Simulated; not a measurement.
BAs:
```
CELL_PARAMETERS angstrom
      3.42900     0.00000     0.00000
     -1.71450     2.96960     0.00000
      0.00000     0.00000     7.40259
ATOMIC_POSITIONS crystal
  B  0.50000 0.00000 0.50000
  B  0.00000 0.50000 0.16667
  B  0.50000 0.50000 0.83333
  As 0.50000 0.00000 0.00000
  As 0.00000 0.50000 0.66667
  As 0.50000 0.50000 0.33333
```

Cartesian axes are those of the cell as given.

Question: Give the proper piezoelectric stress tensor with relaxed ions from plane-wave PAW PBEsol.

Answer: In C/m², rows x, y, z, Voigt columns; mesh uncertainty up to 0.01.
```
 0.00   0.00   0.00  -0.44   0.00   0.00
 0.00   0.00   0.00   0.00   0.44   0.00
 0.00   0.00   0.00   0.00   0.00   0.00
```

The elastic tensor of the same run (GPa):

```
 335  39.8  65.6   0.0   0.0   0.0
39.8   335  65.6   0.0   0.0   0.0
65.6  65.6   313   0.0   0.0   0.0
 0.0   0.0   0.0   169   0.0   0.0
 0.0   0.0   0.0   0.0   169   0.0
 0.0   0.0   0.0   0.0   0.0   148
```

Question: Convert to strain constants d = e·S.

Answer: In pC/N:
```
 0.0   0.0   0.0  -2.6   0.0   0.0
 0.0   0.0   0.0   0.0   2.6   0.0
 0.0   0.0   0.0   0.0   0.0   0.0
```

Space group P6_222. The start of the workflow was typed in or built on a structure type; neither database checked (COD, Materials Project) lists it. It is not the phase usual at ambient conditions (space group No. 216). The PBEsol relaxation kept the symmetry of its start; of distortions, only those at the zone centre were tested. Its formation energy is positive at this level, so the cell may be metastable or incomplete.

Potentials: the earlier of the program's two PAW sets. The files were generated under PBE; for other functionals the program regenerates the frozen cores, and for LDA and PBEsol the local potential too.
